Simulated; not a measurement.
ZrN:
```
CELL_PARAMETERS angstrom
      4.43180     0.00000     0.00000
      0.00000     4.43180     0.00000
      0.00000     0.00000     4.43180
ATOMIC_POSITIONS crystal
  Zr 0.00000 0.50000 0.50000
  Zr 0.50000 0.00000 0.50000
  Zr 0.50000 0.50000 0.00000
  N  0.50000 0.00000 0.00000
  N  0.00000 0.50000 0.00000
  N  0.00000 0.00000 0.50000
```

Relaxed with PBEsol. Special points in fractions of this cell's reciprocal vectors: Γ (0.000, 0.000, 0.000); X (0.000, 0.500, 0.000); M (0.500, 0.500, 0.000); R (0.500, 0.500, 0.500).

Question: List the band energies nearest the Fermi level at these points for PBEsol (plane waves, PAW).

Answer: In eV from the Fermi level; about four levels below and three above (degenerate sets whole), none deeper than 8.9 eV; points with the same levels are listed once.

```tsv
k	below	above
Γ	-1.21 -1.21 -1.21 -0.65 -0.65 -0.65	0.04 0.04 0.04
X	-1.07 -0.86 -0.86 -0.83	1.29 1.29 1.86
M	-1.92 -1.92 -1.06 -0.14	0.47 0.47 0.58
R	-0.19 -0.19 -0.19 -0.12 -0.12	1.31 4.86 4.86 4.86
```

Space group Pm-3m. The start of the workflow was typed in or built on a structure type; neither database checked (COD, Materials Project) lists it. It is not the phase usual at ambient conditions (space group No. 225). Symmetry was held in the PBEsol relaxation; its stability against distortions is not shown here. The run is not spin-polarised. The volume moved by 17 % from the start of the relaxation. With an odd number of electrons in the cell and no spin polarisation, the count alone makes it a metal. Spin–orbit coupling is left out wherever it is not named.

Potentials: the earlier of the program's two PAW sets. The files were generated under PBE; for other functionals the program regenerates the frozen cores, and for LDA and PBEsol the local potential too.
